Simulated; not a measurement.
Given:

MnO:
```xyz
8
Lattice="3.3063 0.0000 0.0000 0.0000 5.3005 0.0000 0.0000 0.0000 5.4631" Properties=species:S:1:pos:R:3 pbc="T T T"
Mn     1.6531     0.9911     0.0705
Mn     1.6531     4.3094     2.8021
O      1.6531     0.8493     2.0406
O      1.6531     4.4511     4.7722
Mn     0.0000     3.6414     0.0705
Mn     0.0000     1.6591     2.8021
O      0.0000     3.4996     2.0406
O      0.0000     1.8009     4.7722
```
The run is spin-polarised.

This is the PBEsol-relaxed structure.

**Question.** All from plane-wave PAW PBEsol, unless another level is named. Predict the magnetic order.

**Answer.** antiferromagnetic.

Space group Cmc2_1. The workflow started from an entry of the Crystallography Open Database (COD); the relaxed space group is not among those it files for this formula. It is not the phase usual at ambient conditions (space group No. 225). The PBEsol relaxation kept the symmetry of its start, as lowered by the spin order; its stability against distortions is not shown here. Spin order of the final state: antiferromagnetic, chosen from 5 collinear starts compared on coarse meshes (ties went to the first, and starts can fall back to one state), not a proven ground state. No Hubbard U is applied.

Potentials: the later of the program's two PAW sets.
